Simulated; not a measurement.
Crystals of one structure type (wurtzite) and one family of elements, relaxed and computed with an electronic-structure code at the LDA level (PAW).

```
crystal  gap (eV)    ε∞
-------  --------  ----
BP           0.79  9.18
BAs          1.05  9.57
AlAs         1.61  9.45
AlP          1.79  8.43
GaN          2.13     ?
BN           4.93  4.58
```

### Question
Fit a straight line to ln ε∞ against ln E_g and predict the withheld value.

### Answer
Least squares on the 5 shown rows: ln ε∞ = -0.41 × ln E_g + (2.277), with a scatter of 12 %. For GaN this gives 7.15. The run itself gave 5.71, outside the scatter: the line misses something about this case.

Not the usual ambient phase: BP, wurtzite; BAs, wurtzite; AlAs, wurtzite; AlP, wurtzite; BN, wurtzite. All cells were relaxed under the symmetry of their starts (and spin orders); stability against distortions was not tested throughout. Scalar-relativistic: spin–orbit coupling is off unless named, which matters more the heavier the elements.

Potentials: the later of the program's two PAW sets.
